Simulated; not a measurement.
Computed with an electronic-structure code (plane waves, PAW, 420 eV cutoff): PBEsol, scalar-relativistic, no spin polarisation, Γ-centred 10×10×10 mesh, 0.05 eV Gaussian smearing. The datasets are the program's generated set soft_2.

A compound LaXN2 has these computed properties.

| Quantity | Value |
| --- | --- |
| Space group | R-3m (No. 166) |
| Conventional cell | a = 3.666 Å, b = 3.666 Å, c = 17.979 Å, α = 90.00°, β = 90.00°, γ = 120.00° |
| Volume | 17.44 Å³/atom |
| Band gap | zero (metallic) |
| Density of states at the Fermi level | 0.36 states/(eV·atom) |
| f electrons (orthogonalised atomic orbitals) | La 0.23; X 0.66 |
| Formation energy from the elements (0 K, uncorrected) | -1.59 eV/atom |

Sites: La on 3a, N on 6c, X on 3b.

Problem. Which element is X?
A. Pa
B. Ac
C. Th
D. Ra

Solution. C. X is Th, so the compound is LaThN2.

The chain of runs began from a structure of the Materials Project database, expanded in volume; all values here are this work's own. Such entries can be computed or ordered models and not known phases.

For elements this heavy, spin–orbit coupling would shift levels and gaps; it isn't included here. The cell is a metal with an odd number of electrons, and spin polarisation wasn't tried.

The PBEsol single point behind this (4 atoms in its input) took 16 s of wall time on 4 threads (processor not recorded). The command was `dft run input.yaml --threads 4 --pin off --max-ram 4096MiB --backend cpu --events-out ev --progress --plain --runs-dir out`. The program was a development build.
